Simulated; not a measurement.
Relaxed-ion elastic tensor of SiMo3 in space group Fm-3m (No. 225; Si on 4a, Mo on 4b, Mo on 8c) in GPa (Voigt order), PBEsol (plane waves, PAW); density 9.07 g/cm³, 14.47 Å³ per atom.

```csv
,1,2,3,4,5,6
1,307,234,234,0.0,0.0,0.0
2,234,307,234,0.0,0.0,0.0
3,234,234,307,0.0,0.0,0.0
4,0.0,0.0,0.0,106,0.0,0.0
5,0.0,0.0,0.0,0.0,106,0.0
6,0.0,0.0,0.0,0.0,0.0,106
```

Q: Is the crystal mechanically stable?

A: Yes: the smallest eigenvalue of C is 72.6 GPa.

Q: Work out the Voigt, Reuss and Hill averages.

A: K_V = 258, K_R = 258, K_H = 258; G_V = 78.1, G_R = 60.0, G_H = 69.0 GPa.

Q: Give Young's modulus, Poisson's ratio, Pugh's ratio and the universal anisotropy index.

A: E = 9KG/(3K + G) = 190 GPa; ν = 0.38; K/G = 3.74 (ductile by the Pugh limit of 1.75); A_U = 5G_V/G_R + K_V/K_R − 6 = 1.51.

Q: Estimate the sound speeds and the Debye temperature.

A: v_l = √((K + 4G/3)/ρ) = 6220 m/s, v_t = √(G/ρ) = 2760 m/s, mean 3110 m/s; Θ = (h/k)(3n/4πV)^(1/3) v_m = 380 K.

Q: Give the Zener ratio and Young's modulus along [100], [110] and [111].

A: A = 2C44/(C11 − C12) = 2.91; 1/E = S11 − 2(S11 − S12 − S44/2)Γ with Γ = 0, 1/4, 1/3 gives 104, 197, 279 GPa.

The cell is a constructed one: a structure type filled with these elements; neither database checked (COD, Materials Project) lists it. COD files the formula under space group No. 223. Whether it is the stable phase at ambient conditions was not checked. Symmetry was held in the PBEsol relaxation; its stability against distortions is not shown here. No spin polarisation was allowed. As this level gives no gap, shear constants depend on the k-mesh and smearing (Fermi–Dirac, 0.1 eV here).

Potentials: the earlier of the program's two PAW sets. The files were generated under PBE; for other functionals the program regenerates the frozen cores, and for LDA and PBEsol the local potential too.
